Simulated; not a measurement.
Input file for the program:

Input:
```yaml
crystal:
  lattice:
    - [3.8312639677, 0.0, 0.0]
    - [0.0, 3.8312639677, 0.0]
    - [0.0, 0.0, 3.8312639677]
  atoms:
    - { symbol: Co, position: [0.0, 0.0, 0.0], spin: 1.9 }
    - { symbol: Pt, position: [0.0, 0.5, 0.5], spin: 0.34 }
    - { symbol: Pt, position: [0.5, 0.0, 0.5], spin: 0.34 }
    - { symbol: Pt, position: [0.5, 0.5, 0.0], spin: 0.34 }
kpoints:
  mp_grid: { grid: [19, 19, 19] }
hamiltonian:
  xc: pbesol
  pseudopotentials: { kind: paw }
magnetization: { spin_polarized: true }
scf:
  occupations: { method: fermi_dirac, width: 0.1 }
elastic: { mode: relaxed_ion, stencil: two_point, amplitude: 0.005, f_tol: 0.0005 }
```

Output (shortened):

```
Pseudopotential: Co, paw, valence charge 17
Pseudopotential: Pt, paw, valence charge 18
Functional definition: PBEsol
a single point of the input's cell can leave the moments in the input for a lower state (scf.lower_state_search) …
Crystal: 4 atoms, lattice volume = 56.238 Å³
Basis set: ecut = 420 eV, 1045 PW (Γ), exchange–correlation on 54×54×54 points (8 copies of the dense FFT grid, shifted against one another)
Bands: 45, of which v1, the nominal top of the filled ones, is band 36 counted from 1 (35 counted from 0)
Symmetry: 48 space group operations
Space group: Pm-3m (ITA 221), of the structure as read, at distance tolerance 3.8e-5 Å
k-points: 220 of 6859
Starting moments: Σ|m| = 2.92 μB on 4 of 4 sites
SCF 1 converged in 13 iterations: F = -42244.734911 eV  dr2 = 3.27e-8
a single point of the input's cell can leave the moments in the input for a lower state (scf.lower_state_search) …
Crystal: 4 atoms, lattice volume = 56.238 Å³
Stability of the state it starts from, as read at its close in the collinear treatment …
Starting moments: Σ|m| = 2.92 μB on 4 of 4 sites; this step starts from the density that it was given
SCF 2 converged in 9 iterations: F = -42244.734911 eV  dr2 = 3.84e-15
Crystal: 4 atoms, lattice volume = 55.956 Å³
Symmetry: 16 space group operations
k-points: 550 of 6859
spin=Collinear: Kerker preconditioning applied to the charge; magnetization (m = ρ↑ − ρ↓) channel mixes plain (no charge-response kernel on spin).
SCF 3 converged in 15 iterations: F = -42244.732946 eV  dr2 = 4.63e-14
Crystal: 4 atoms, lattice volume = 56.519 Å³
Basis set: ecut = 420 eV, 1117 PW (Γ), exchange–correlation on 54×54×54 points (8 copies of the dense FFT grid, shifted against one another)
spin=Collinear: Kerker preconditioning applied to the charge; magnetization (m = ρ↑ − ρ↓) channel mixes plain (no charge-response kernel on spin).
SCF 4 converged in 14 iterations: F = -42244.733635 eV  dr2 = 5.05e-15
Crystal: 4 atoms, lattice volume = 56.237 Å³
Basis set: ecut = 420 eV, 1085 PW (Γ), exchange–correlation on 54×54×54 points (8 copies of the dense FFT grid, shifted against one another)
Symmetry: 8 space group operations
k-points: 1000 of 6859
spin=Collinear: Kerker preconditioning applied to the charge; magnetization (m = ρ↑ − ρ↓) channel mixes plain (no charge-response kernel on spin).
SCF 5 converged in 15 iterations: F = -42244.734324 eV  dr2 = 1.72e-14
Crystal: 4 atoms, lattice volume = 56.237 Å³
spin=Collinear: Kerker preconditioning applied to the charge; magnetization (m = ρ↑ − ρ↓) channel mixes plain (no charge-response kernel on spin).
SCF 6 converged in 13 iterations: F = -42244.734324 eV  dr2 = 4.78e-14
SCF converged after 9 iterations
Magnetization: 2.7168 μB (36.8584 up, 34.1416 down)
Absolute magnetization: 2.8719 μB (∫|ρ↑−ρ↓|, with the PAW one-centre terms)
Spin contamination: 0.0917 ħ² per cell (⟨S²⟩ above its minimum at these occupations)
Per-site moments (μB) at R_I (Å): [(1.9222238391447255, 1.1175090019814935), (0.28768503571081705, 1.1175090019814935), (0.28768503571081727, 1.1175090019814935), (0.2876850357108168, 1.1175090019814935)]
Free energy (F): -42244.734911 eV
Harris-Foulkes:  -42244.734911 eV  (|F-HF|=7.28e-12)
Internal energy: -42244.556650 eV  (E = F + TS)
E sigma→0 (E₀):  -42244.645781 eV
Entropy (-TS):   -0.178261 eV (-44.565 meV/atom)
Fermi energy:    22.457814 eV
--- Per-component energies (eV) ---
  E_band       = -630.017605
  E_kinetic    = 2365.138270
  E_local      = -7301.625116  (includes V_loc(G=0)·N_el)
  E_nonlocal   = 1067.834289
  E_hartree    = 2856.318055
  E_xc         = -938.854233
  E_vxc        = -1111.832370  (∫ρ·V_xc dr)
  E_paw        = -29432.918101  (= ΣΔE_a)
  E_vpaw       = -1362.169391  (= ΣTr[D̂ρ^β])
  E_aug_tail   = 0.000606  (compensation charges beyond the density's cutoff)
  E_ewald      = -10861.499783
  E_core_change = 1.049363  (= ΣΔE_core)
  E_smearing   = -0.178261  (= −TS)
  E_closure    = 0.000000  (closes the sum)
  Σ components = -42244.734911   (vs F -42244.734911, Δ=0.00e0)
--- Forces (eV/Å), atoms counted from 1 ---
  atom   1  Co     0.00000000     0.00000000     0.00000000
  atom   2  Pt     0.00000000     0.00000000     0.00000000
  atom   3  Pt     0.00000000     0.00000000     0.00000000
  atom   4  Pt     0.00000000     0.00000000     0.00000000
  max |Σ_I F_I| component: 0.0 eV/Å
--- Stress (GPa, compression-positive) ---
        0.187107       0.000000       0.000000
        0.000000       0.187107       0.000000
        0.000000       0.000000       0.187107
  P = ⅓ Tr σ = 0.1871 GPa (1.871 kbar)
--- Band table (eV; the first three rows and the last of 440) ---
  k-point 0 ↑: bands = ["-76.3941", "-76.3474", "-76.3474", "-73.4892", "-36.8977", "-36.8977", "-36.8977", "-30.7929", "-30.7929", "-30.7929", "-30.5110", "-30.5110", "-30.5110", "-30.3837", "-30.3837", "-30.3837", "12.1075", "14.8039", "15.7776", "15.7776", …
  k-point 1 ↑: bands = ["-76.3938", "-76.3477", "-76.3474", "-73.4892", "-36.8977", "-36.8977", "-36.8977", "-30.7913", "-30.7913", "-30.7903", "-30.5115", "-30.5115", "-30.5112", "-30.3867", "-30.3849", "-30.3849", "12.1453", "14.8293", "15.7875", "15.8083", …
  k-point 2 ↑: bands = ["-76.3930", "-76.3485", "-76.3474", "-73.4892", "-36.8977", "-36.8977", "-36.8977", "-30.7869", "-30.7869", "-30.7827", "-30.5128", "-30.5128", "-30.5115", "-30.3955", "-30.3883", "-30.3883", "12.2581", "14.9042", "15.8157", "15.8612", …
  k-point 219 ↓: bands = ["-76.1917", "-76.1914", "-76.1914", "-71.2587", "-34.7201", "-34.7201", "-34.7200", "-30.7601", "-30.5048", "-30.5044", "-30.5044", "-30.2382", "-30.2382", "-30.1602", "-30.1602", "-30.1599", "15.3179", "15.3241", "15.3504", …
--- Elastic constants: 2 strain directions × 2 members + reference (group order 48) ---
  dense FFT box of the reference and of every strained cell: 27×27×27
  strains applied: 11, 23; error gains: componentwise 1.00 (the most a stress slope's error grows in a printed constant), spectral 1.73 (1 for all six strains …
  C = ∂σ_k/∂η_j (tension-positive GPa; Voigt order 11 22 33 23 13 12):
       369.778    212.287    212.287      0.000      0.000      0.000
       212.287    369.778    212.287      0.000      0.000      0.000
       212.287    212.287    369.778      0.000      0.000      0.000
         0.000      0.000      0.000    134.202      0.000      0.000
         0.000      0.000      0.000      0.000    134.202      0.000
         0.000      0.000      0.000      0.000      0.000    134.202
  reference stress σ⁰ (GPa):     -0.187     -0.187     -0.187      0.000      0.000      0.000
  moduli (Voigt/Reuss/Hill, GPa): K = 264.78/264.78/264.78   G = 112.02/104.71/108.36   E = 286.06   ν = 0.320
  mechanically stable: yes (min eigenvalue of sym C = 134.20 GPa)
  strain η (Voigt 11):  stress-route row diagonal C_11 = 369.78 GPa, energy-path curvature d²(F+E_count+ΔE)/dδ²/Ω₀ = 369.76 GPa
         δ    σ_11 (GPa)             F (eV)   n_scf  n_hpsi   n_pw
    -5.000e-3      -2.0664      -42244.7329457      15  1010550   1116   relax 0 steps, max|allowed force component| 0.0 eV/Å
     5.000e-3       1.6313      -42244.7336348      14  1132889   1124   relax 0 steps, max|allowed force component| 0.0 eV/Å
  strain η (Voigt 23):  stress-route row diagonal C_44 = 134.20 GPa, energy-path curvature d²(F+E_count+ΔE)/dδ²/Ω₀ = 134.30 GPa
         δ    σ_23 (GPa)             F (eV)   n_scf  n_hpsi   n_pw
    -5.000e-3      -0.6710      -42244.7343239      15  2100529   1120   relax 0 steps, max|allowed force component| 0.0 eV/Å
     5.000e-3       0.6710      -42244.7343239      13  1731085   1120   relax 0 steps, max|allowed force component| 0.0 eV/Å
```

Cost: roughly 17 core-minutes on shared cores.

The PBEsol relaxation kept the symmetry of its start. The final state is ferromagnetic, chosen from 4 collinear starts compared on coarse meshes (ties went to the first, and starts can fall back to one state), not a proven ground state. As this level gives no gap, shear constants depend on the k-mesh and smearing (Fermi–Dirac, 0.1 eV here). Scalar-relativistic: spin–orbit coupling is off unless named, which matters more the heavier the elements.

Potentials: the later of the program's two PAW sets.

The program is a plane-wave DFT code.
